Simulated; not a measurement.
**Question.** LuIn3 (Cu3Au type, space group No. 221) is relaxed with PBEsol (plane waves, PAW). What lattice parameters of the conventional cell result?

**Answer.** a = 4.521 Å.

Space group Pm-3m (Cu3Au type). The workflow started from an entry of the Crystallography Open Database (COD). Whether it is the stable phase at ambient conditions was not checked. The PBEsol relaxation kept the symmetry of its start; of distortions, only those at the zone centre were tested. Scalar-relativistic: spin–orbit coupling is off unless named, which matters more the heavier the elements.

Potentials: the later of the program's two PAW sets.
